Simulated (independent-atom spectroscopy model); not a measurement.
**Ion backscattering of MnV₃**

Material: MnV₃, density 6.985 g/cm³ (from a DFT-relaxed cell). Calculated for a thin film: kinematic factor at the mean atomic weight, Rutherford cross section in the laboratory frame with L'Ecuyer screening, area = atoms × cross section. Energy loss, isotope splitting and nuclear resonances are left out, resolution is ideal, and atoms about as light as the ion give no peak.

Conditions: 2 MeV ⁴He ions, scattering angle 160°.

```tsv
energy (keV)	assignment	relative intensity	kinematic factor	cross section (b/sr)
1474	V	100.0	0.7368	0.718
1507	Mn	39.4	0.7534	0.849
```

Question: How do the shares of the listed intensity compare with the atomic fractions?

Answer: V: 71.7 % of the intensity, 75.0 % of the atoms; Mn: 28.3 % of the intensity, 25.0 % of the atoms. The Rutherford cross section grows roughly as Z².
